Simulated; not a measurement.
AlPd in space group P2_13 (No. 198; Al on 4a, Pd on 4a) at seven volumes, PBEsol in a plane-wave PAW code, atoms relaxed at each in a fixed cubic cell. One row is withheld.

```tsv
V (Å³/atom)	P (GPa)
12.976	19.60
13.404	11.92
13.832	5.46
14.260	0.01
14.687	?
15.115	-8.40
15.543	-11.60
```

Task: Fit the shown pressures and predict the withheld one.

Result: P = (3/2)B₀(x^(7/2) − x^(5/2))[1 + (3/4)(B′ − 4)(x − 1)] with x = (V₀/V)^(2/3). Least squares on the six rows gives V₀ = 14.262 Å³/atom, B₀ = 166 GPa, B′ = 4.76. At V = 14.687, x = 0.9806 and P = -4.55 GPa. The run itself gave -4.57 GPa.

The workflow started from a Materials Project entry (that database holds measured and hypothetical structures alike); the Crystallography Open Database copy checked does not list it. The structure is of the ordered FeSi (B20) type. Its standing as an ambient phase is unchecked. The cell was relaxed with PBEsol under the symmetry of its start; of distortions, only those at the zone centre were tested. The run is not spin-polarised.

Potentials: the earlier of the program's two PAW sets. The files were generated under PBE; for other functionals the program regenerates the frozen cores, and for LDA and PBEsol the local potential too.
